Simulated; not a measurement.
How the vibrations of TiAu change with volume

Computed with DFT PBEsol, scalar-relativistic, plane waves, PAW. Settings: 420 eV plane-wave cutoff, Γ-centred 14×14×14 mesh, Fermi-Dirac smearing of 0.15 eV. No spin polarisation. Phonons by linear response, acoustic sum rule imposed.

Relaxed structure:
```xyz
2
Lattice="3.2214 0.0000 0.0000 0.0000 3.2214 0.0000 0.0000 0.0000 3.2214" Properties=species:S:1:pos:R:3 pbc="T T T"
Ti    1.6107    1.6107    1.6107
Au    0.0000    0.0000    0.0000
```

In a metal, frequencies depend on the k mesh and the smearing, soft modes most. Spin–orbit coupling is left out, which can shift energies with elements as heavy as these.


(1) Give the optical frequencies at Γ (cm⁻¹) at the three volumes and the mode Grüneisen parameters.

(2) What pressures hold the two strained cells, and what bulk modulus follows?

## Answers

(1)
| 0.98 V | V | 1.02 V | γ | degeneracy |
| --- | --- | --- | --- | --- |
| 156 | 146 | 136 | 3.29 | 3 |

(2) 3.32 GPa at 0.98 V and -2.97 GPa at 1.02 V, so B = −dP/d ln V ≈ 157 GPa.

Wall times, where recorded: PBEsol single point (2 runs, 2 atoms), 3.7 to 4.6 s each; PBEsol cell relaxation (2 atoms), 19 s; PBEsol phonon run (3 runs), 49 to 52 s each. They ran on one thread of Arm Neoverse V2. The times give a sense of scale, and aren't a controlled comparison. The hosts were shared, and the program was a development build.
